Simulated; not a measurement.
A starting guess for C:

```xyz
4
Lattice="2.4640 0.0000 0.0000 -1.2320 2.1339 0.0000 0.0000 0.0000 6.7110" Properties=species:S:1:pos:R:3 pbc="T T T"
C      0.0000     0.0000     1.6778
C      0.0000     0.0000     5.0333
C      0.0000     1.4226     1.6778
C      1.2320     0.7113     5.0333
```

### Question
What pressure does the unnamed program at the LDA level (PAW) find here?

### Answer
-6.6 GPa.

### Question
Cell and atoms are relaxed under the start's symmetry. What changes?

### Answer
The volume shrinks by 2.5 % and the energy changes by -4 meV/atom; space group P6_3/mmc. Structure at the end of this first relaxation, on a coarse k-mesh:
```xyz
4
Lattice="2.4449 0.0000 0.0000 -1.2224 2.1173 0.0000 0.0000 0.0000 6.6433" Properties=species:S:1:pos:R:3 pbc="T T T"
C      0.0000     0.0000     1.6608
C      0.0000     0.0000     4.9824
C      0.0000     1.4115     1.6608
C      1.2224     0.7058     4.9824
```

The LDA relaxation kept the symmetry of its start. A crystal of weakly bound layers computed without a dispersion correction: the cell and the soft elastic constants depend strongly on that.

Potentials: the later of the program's two PAW sets.
